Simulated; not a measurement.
Si:
```yaml
crystal:
  lattice:
    - [3.85192, 0.00000, 0.00000]
    - [-1.92596, 3.33586, 0.00000]
    - [0.00000, 0.00000, 6.36474]
  atoms:
    - { symbol: Si, position: [0.33333, 0.66667, 0.06292] }
    - { symbol: Si, position: [0.66667, 0.33333, 0.93708] }
    - { symbol: Si, position: [0.66667, 0.33333, 0.56292] }
    - { symbol: Si, position: [0.33333, 0.66667, 0.43708] }
```

This is the PBE-relaxed structure.

All from PBE in a plane-wave PAW code, unless another level is named. Give the band gap.

0.45 eV (indirect).

Predict the smallest direct gap on the standard path.

0.99 eV.

Next, the conduction-band minimum?

at M (3 equivalent valleys).

Space group P6_3/mmc. The first step of the workflow began from a Materials Project structure, measured or hypothetical; the Crystallography Open Database copy checked does not list it. It is not the phase usual at ambient conditions (space group No. 227). Symmetry was held in the PBE relaxation; its stability against distortions is not shown here.

Potentials: the later of the program's two PAW sets.
